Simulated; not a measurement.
A starting guess for Te2Mo:

```yaml
crystal:
  lattice:
    - [7.16906, 0.00000, 0.00000]
    - [0.00000, 7.25410, 0.00000]
    - [-1.18714, 0.00000, 7.30540]
  atoms:
    - { symbol: Mo, position: [0.27540, 0.03950, 0.20830] }
    - { symbol: Mo, position: [0.72460, 0.53950, 0.29170] }
    - { symbol: Mo, position: [0.72460, 0.96050, 0.79170] }
    - { symbol: Mo, position: [0.27540, 0.46050, 0.70830] }
    - { symbol: Te, position: [0.07000, 0.33170, 0.34470] }
    - { symbol: Te, position: [0.93000, 0.83170, 0.15530] }
    - { symbol: Te, position: [0.93000, 0.66830, 0.65530] }
    - { symbol: Te, position: [0.07000, 0.16830, 0.84470] }
    - { symbol: Te, position: [0.44960, 0.75690, 0.47920] }
    - { symbol: Te, position: [0.55040, 0.25690, 0.02080] }
    - { symbol: Te, position: [0.55040, 0.24310, 0.52080] }
    - { symbol: Te, position: [0.44960, 0.74310, 0.97920] }
```

Q: What pressure and largest force component does plane-wave PAW PBE find here?

A: -10.9 GPa and 0.66 eV/Å.

Q: Cell and atoms are relaxed under the start's symmetry. What changes?

A: The volume shrinks by 17.8 % and the energy changes by -259 meV/atom; space group P2_1/c. Structure at the end of this first relaxation, on a coarse k-mesh:
```yaml
crystal:
  lattice:
    - [6.76900, 0.00000, -0.03103]
    - [0.00000, 6.66134, 0.00000]
    - [-1.15251, 0.00000, 6.92760]
  atoms:
    - { symbol: Mo, position: [0.27912, 0.04684, 0.20106] }
    - { symbol: Mo, position: [0.72088, 0.54684, 0.29894] }
    - { symbol: Mo, position: [0.72088, 0.95316, 0.79894] }
    - { symbol: Mo, position: [0.27912, 0.45316, 0.70106] }
    - { symbol: Te, position: [0.07709, 0.33889, 0.35117] }
    - { symbol: Te, position: [0.92291, 0.83889, 0.14883] }
    - { symbol: Te, position: [0.92291, 0.66111, 0.64883] }
    - { symbol: Te, position: [0.07709, 0.16111, 0.85117] }
    - { symbol: Te, position: [0.44976, 0.76101, 0.49103] }
    - { symbol: Te, position: [0.55024, 0.26101, 0.00897] }
    - { symbol: Te, position: [0.55024, 0.23899, 0.50897] }
    - { symbol: Te, position: [0.44976, 0.73899, 0.99103] }
```

The cell is a constructed one: a structure type filled with these elements; neither database checked (COD, Materials Project) lists it. It is not the phase usual at ambient conditions (space group No. 194). Symmetry was held in the PBE relaxation; whether a distortion lowers the energy is not shown. The run is not spin-polarised. Scalar-relativistic: spin–orbit coupling is off unless named, which matters more the heavier the elements.

Potentials: the later of the program's two PAW sets.
